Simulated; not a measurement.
Values for one crystal, relaxed and computed with DFT-r²SCAN with PAW potentials; other levels are named.

- Volume per atom = 15.85 Å³
- Band gap = 3.49 eV (indirect)
- Conduction-band minimum = off the standard path, at k = (0.365, 0.312, 0.000) in fractions of the reciprocal vectors
- Pressure derivative B′ = 7.1
- Bulk modulus (Birch–Murnaghan fit) = 26.9 GPa
- Hole effective mass = 2.8, 3.6, 5.2 mₑ (principal values)
- Valence-band maximum = on the Γ–X line, 23 % of the way from Γ (k = -0.115, 0.000, 0.000 in fractions of the reciprocal vectors)

Q: Which of these materials gives this?
A) FeLi4Nb6O18, P3 (Pearson symbol hP29)
B) TeO2, P2_12_12_1 (Te on 4a, O on 4a, O on 4a)
C) Co2Li5Nb5O18, P3 (Pearson symbol hP30)
D) TePb2S, R-3m (Te on 3b, Pb on 6c, S on 3a)

A: B, TeO2, P2_12_12_1 (Te on 4a, O on 4a, O on 4a)

The first step of the workflow began from a Materials Project structure, measured or hypothetical; the Crystallography Open Database files this formula in space group No. 19, but the cells were not matched. Whether it is the stable phase at ambient conditions was not checked. Symmetry was held in the r²SCAN relaxation; its stability against distortions is not shown here. Scalar-relativistic: spin–orbit coupling is off unless named, which matters more the heavier the elements.

Potentials: the later of the program's two PAW sets.
